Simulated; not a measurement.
PbI$_{2}$ (space group P3m1)

```xyz
9
Lattice="4.5559 0.0000 0.0000 -2.2779 3.9455 0.0000 0.0000 0.0000 20.9942" Properties=species:S:1:pos:R:3 pbc="T T T"
Pb     0.0000     0.0000     6.9983
Pb     2.2779     1.3152    14.0050
Pb     2.2779     1.3152    20.9858
I      0.0000     2.6303    12.1136
I      0.0000     2.6303    19.0942
I      2.2779     1.3152     8.8895
I      0.0000     0.0000     1.8822
I      0.0000     0.0000    15.8963
I      0.0000     2.6303     5.1063
```

The slice is a (0001) plane (indices of the conventional cell) through the point (0.333, 0.667, 0.243) (fractional), spanned by u = [110] and v = [1 -1 0] in vectors of this cell: u (4.56 Å) and v (7.89 Å, at 90° to u). It covers one period; positions are fractions (u, v).

Calculation: PBE-D3(BJ) (plane waves to 420 eV, PAW, scalar-relativistic). k mesh 8×8×2. These are valence fields of a PAW run, semicore shells included where kept as valence: close to a nucleus they are smooth pseudo fields. PbI2 was relaxed with its symmetry unable to fall. Spin-orbit coupling is left out, though I and Pb are heavy.

Question: Sketch the density of the lowest conduction band (whole band as if filled, smooth part) on this plane as a map.

Answer: 
| v \ u | 0.00 | 0.11 | 0.22 | 0.33 | 0.44 | 0.56 | 0.67 | 0.78 | 0.89 |
|---|---|---|---|---|---|---|---|---|---|
| 0.88 | 0.004 | 0.004 | 0.002 | 0.001 | 0.001 | 0.001 | 0.001 | 0.002 | 0.004 |
| 0.75 | 0.004 | 0.004 | 0.003 | 0.002 | 0.001 | 0.001 | 0.002 | 0.003 | 0.004 |
| 0.62 | 0.006 | 0.005 | 0.002 | 0.002 | 0.006 | 0.006 | 0.002 | 0.002 | 0.005 |
| 0.50 | 0.003 | 0.002 | 0.003 | 0.009 | 0.010 | 0.010 | 0.009 | 0.003 | 0.002 |
| 0.38 | 0.001 | 0.001 | 0.002 | 0.003 | 0.004 | 0.004 | 0.003 | 0.002 | 0.001 |
| 0.25 | 0.001 | 0.002 | 0.002 | 0.003 | 0.004 | 0.004 | 0.003 | 0.002 | 0.002 |
| 0.12 | 0.007 | 0.004 | 0.002 | 0.003 | 0.005 | 0.005 | 0.003 | 0.002 | 0.004 |
| 0.00 | 0.009 | 0.011 | 0.005 | 0.002 | 0.002 | 0.002 | 0.002 | 0.005 | 0.011 |

Values: density of the lowest conduction band (whole band as if filled, smooth part) in e/Å³.
